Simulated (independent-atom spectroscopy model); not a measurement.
# X-ray reflectivity of VO₂ / SiC / HfN / Si

Simulated: specular X-ray reflectivity by Parratt recursion with Névot-Croce roughness and Henke factors; no beam divergence or background; θ is the grazing angle of incidence, not 2θ. Photon energy 6930.3 eV; layers from the top.

```tsv
layer	density (g/cm³)	thickness (nm)	roughness of its top (nm)
VO₂	4	2.95	0.22
SiC	2.94	37.8	0.7
HfN	13.02	2.04	0.68
Si	2.33	substrate	0.12
```

| θ (°) | log₁₀ R |
| --- | --- |
| 0.08 | -0.01 |
| 0.11 | -0.02 |
| 0.14 | -0.03 |
| 0.17 | -0.03 |
| 0.2 | -0.04 |
| 0.23 | -0.05 |
| 0.26 | -0.07 |
| 0.29 | -0.15 |
| 0.32 | -0.54 |
| 0.35 | -0.60 |
| 0.38 | -0.98 |
| 0.41 | -0.63 |
| 0.44 | -1.32 |
| 0.47 | -1.12 |
| 0.5 | -0.87 |
| 0.53 | -1.32 |
| 0.56 | -1.61 |
| 0.59 | -1.11 |
| 0.62 | -1.24 |
| 0.65 | -1.90 |
| 0.68 | -1.54 |
| 0.71 | -1.31 |
| 0.74 | -1.59 |
| 0.77 | -2.12 |
| 0.8 | -1.64 |
| 0.83 | -1.54 |
| 0.86 | -1.89 |
| 0.89 | -2.24 |
| 0.92 | -1.80 |
| 0.95 | -1.76 |
| 0.98 | -2.14 |
| 1.01 | -2.38 |
| 1.04 | -1.98 |
| 1.07 | -1.97 |
| 1.1 | -2.37 |
| 1.13 | -2.54 |
| 1.16 | -2.17 |
| 1.19 | -2.18 |
| 1.22 | -2.58 |
| 1.25 | -2.71 |
| 1.28 | -2.37 |
| 1.31 | -2.39 |
| 1.34 | -2.79 |
| 1.37 | -2.89 |
| 1.4 | -2.56 |
| 1.43 | -2.60 |
| 1.46 | -3.02 |
| 1.49 | -3.07 |
| 1.52 | -2.75 |
| 1.55 | -2.82 |

The reflectivity stays below one half from 0.32° on. Away from its ends the grid shows 11 minima deeper than 0.02 in log₁₀ R, and log₁₀ R is -2.8 at 1.55°. Above the critical angle this step would barely resolve the fastest fringes.
